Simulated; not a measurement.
LaSF:
```cif
data_F2La2S2
_chemical_formula_sum 'La2 S2 F2'
_space_group_name_H-M_alt 'P4/nmm :1'
_space_group_IT_number 129
_space_group_name_Hall 'P 4ab 2ab -1ab'
_cell_length_a 4.05476
_cell_length_b 4.05476
_cell_length_c 6.97069
_cell_angle_alpha 90.000
_cell_angle_beta 90.000
_cell_angle_gamma 90.000
loop_
_space_group_symop_operation_xyz
  'x, y, z'
  '-y+1/2, x+1/2, z'
  '-x, -y, z'
  'y+1/2, -x+1/2, z'
  'x+1/2, -y+1/2, -z'
  '-y, -x, -z'
  '-x+1/2, y+1/2, -z'
  'y, x, -z'
  '-x+1/2, -y+1/2, -z'
  'y, -x, -z'
  'x+1/2, y+1/2, -z'
  '-y, x, -z'
  '-x, y, z'
  'y+1/2, x+1/2, z'
  'x, -y, z'
  '-y+1/2, -x+1/2, z'
loop_
_atom_site_label
_atom_site_type_symbol
_atom_site_symmetry_multiplicity
_atom_site_Wyckoff_symbol
_atom_site_fract_x
_atom_site_fract_y
_atom_site_fract_z
_atom_site_occupancy
La1 La 2 c 0.50000 0.00000 0.22996 1
S1 S 2 c 0.00000 0.50000 0.34834 1
F1 F 2 a 0.00000 0.00000 0.00000 1
```

Relaxed at zero pressure with r²SCAN (plane waves, PAW).

The volume is raised by 6 % and shape and atoms relax at that volume. What pressure results, and how do the axes share the change?

-5.1 GPa; a 1.8 %, b 1.8 %, c 2.4 %; the energy rises by 19 meV/atom.

The gap sampled on the k-mesh is 1.87 eV before. And after?

1.97 eV.

Give the new structure.


Space group P4/nmm, origin choice 1 (No. 129); a = 4.1263 Å, b = 4.1263 Å, c = 7.1348 Å, α = 90.00°, β = 90.00°, γ = 90.00°

| atom | site | symmetry | x | y | z |
|---|---|---|---|---|---|
| La | 2c | 4mm | 0.5000 | 0.0000 | 0.2295 |
| S | 2c | 4mm | 0.0000 | 0.5000 | 0.3481 |
| F | 2a | -4m2 | 0.0000 | 0.0000 | 0.0000 |

The phase is kept; no other phase was compared at this pressure.

The first step of the workflow began from a Materials Project structure, measured or hypothetical; the Crystallography Open Database files this formula in space group No. 129, but the cells were not matched. Whether it is the stable phase at ambient conditions was not checked. The cell was relaxed with r²SCAN under the symmetry of its start; whether a distortion lowers the energy is not shown. Spin–orbit coupling is left out wherever it is not named.

Potentials: the later of the program's two PAW sets.
